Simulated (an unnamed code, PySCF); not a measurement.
**C3H4N2 (SMILES c1c[nH]cn1): values from several kinds of calculation**

| quantity | value | level | conditions |
|---|---|---|---|
| dipole moment | 3.69 D | PBE/def2-TZVP, PySCF | [1] |
| dipole moment | 3.86 D | ωB97X/def2-TZVP, PySCF | [2] |
| dipole moment | 3.86 D | ωB97X/def2-TZVP, PySCF | [1] |
| highest occupied level | -5.63 eV | PBE/def2-TZVP, PySCF | [1] |
| highest occupied level | -8.93 eV | ωB97X/def2-TZVP, PySCF | [1] |
| highest occupied level | -8.94 eV | ωB97X/def2-TZVP, PySCF | [2] |
| mean static polarisability | 46.4 bohr³ | PBE/def2-TZVP, PySCF | [1] |
| mean static polarisability | 44.7 bohr³ | ωB97X/def2-TZVP, PySCF | [2] |
| mean static polarisability | 44.9 bohr³ | ωB97X/def2-TZVP, PySCF | [1] |
| orbital gap | 5.22 eV | PBE/def2-TZVP, PySCF | [1] |
| orbital gap | 11.79 eV | ωB97X/def2-TZVP, PySCF | [2] |
| orbital gap | 11.72 eV | ωB97X/def2-TZVP, PySCF | [1] |
| atomisation energy | 951.6 kcal/mol | CCSD(T)/CBS(cc-pVTZ,cc-pVQZ) + [CCSDT(Q) - CCSD(T)]/cc-pVDZ + core + X2C, the unnamed code | [3] |

[1] gas phase, geometry r2SCAN-D4/def2-SVP. [2] gas phase, geometry PBE0-D3(BJ)/def2-SVP. [3] electronic, to ground-state atoms. No spin-orbit coupling.

Levels differ between rows, so values are not all on one footing.

The unnamed code is an electronic-structure program.
